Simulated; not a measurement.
W$_{2}$N in space group P4/mmm (No. 123; W on 1a, W on 1d, N on 1c), PBEsol in a plane-wave PAW code, all energies at zero smearing, with the estimated change up to a 700 eV cutoff added, with one set of potentials and settings (totals compare only within such a set). Cell of 3 atoms (2 W, 1 N): -20892.034 eV.

```json
[
 {"element": "W", "reference phase": "Im-3m, 1 atoms in the cell", "E (eV/atom)": "-10256.5620"},
 {"element": "N", "reference phase": "P2_13, 8 atoms in the cell", "E (eV/atom)": "-378.4882"}
]
```

Formation energy per atom, worked out: (-20892.034 − 2×(-10256.5620) − 1×(-378.4882))/3 = -0.141 eV/atom (-14 kJ per mol of atoms), at 0 K, without zero-point energy or fitted corrections.

The cell is a constructed one: a structure type filled with these elements; neither database checked (COD, Materials Project) lists it. Whether it is the stable phase at ambient conditions was not checked. The PBEsol relaxation kept the symmetry of its start; of distortions, only those at the zone centre were tested. The run is not spin-polarised. The references are the lowest solids computed at this level, not always the standard phases (solids in place of the gases). Spin–orbit coupling is left out wherever it is not named.

Potentials: the later of the program's two PAW sets.
